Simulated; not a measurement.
La3In (Cu3Au type, space group No. 221) at seven volumes, PBE in a plane-wave PAW code, scaled uniformly. One row is withheld.

| V (Å³/atom) | P (GPa) |
|---|---|
| 29.778 | 4.33 |
| 30.760 | 2.66 |
| 31.742 | 1.23 |
| 32.724 | 0.00 |
| 33.705 | ? |
| 34.687 | -1.98 |
| 35.669 | -2.76 |

Task: Fit the shown pressures and predict the withheld one.

Result: P = (3/2)B₀(x^(7/2) − x^(5/2))[1 + (3/4)(B′ − 4)(x − 1)] with x = (V₀/V)^(2/3). Least squares on the six rows gives V₀ = 32.722 Å³/atom, B₀ = 38.0 GPa, B′ = 3.99. At V = 33.705, x = 0.9805 and P = -1.06 GPa. The run itself gave -1.06 GPa.

Space group Pm-3m (Cu3Au type). The workflow started from an entry of the Crystallography Open Database (COD). Whether it is the stable phase at ambient conditions was not checked. The PBE relaxation kept the symmetry of its start; its stability against distortions is not shown here. Scalar-relativistic: spin–orbit coupling is off unless named, which matters more the heavier the elements.

Potentials: the later of the program's two PAW sets.
